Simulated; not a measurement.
**How far is this CaMg from the hull?**

Theory: DFT PBE, scalar-relativistic, plane waves, PAW. All cells share a 420 eV cutoff and Γ-centred k meshes spaced at most about 0.3 Å⁻¹ (about 0.25 or finer for metals, 2π included). No spin polarisation.

Energies over the elements count from the elements' standard structures at the same level, with no fitted energy shifts.

Temperature and zero-point effects are left out.

The competitors are the elements and 6 reference phases of this chemical system (from databases or known types: Ca2Mg, Ca3Mg, Ca5Mg, CaMg, CaMg2, CaMg3), relaxed at the same level; other known phases may be missing.

The candidate was reached from: YbS type (Fm-3m).

```xyz
2
Lattice="0.0000 3.3000 3.3000 3.3000 0.0000 3.3000 3.3000 3.3000 0.0000" Properties=species:S:1:pos:R:3 pbc="T T T"
Ca    3.3000    3.3000    3.3000
Mg    0.0000    0.0000    0.0000
```

**Question.** Is it stable, and against what?

**Answer.** Not stable. Its formation energy is 0.235 eV/atom. The lowest competing mixture at this composition is this:

```tsv
phase	space group	source	share of atoms	ΔE_f (eV/atom)
Ca	-	element	0.2500	0.000
CaMg2	P6_3/mmc (No. 194)	COD	0.7500	-0.122
```

The mixture lies at -0.091 eV/atom, and the candidate lies 0.33 eV/atom above it. The candidate matches no cell in the subsets of the Crystallography Open Database and the Materials Project at hand. A phase this far over the hull is unlikely to be made. It has the rock salt type.
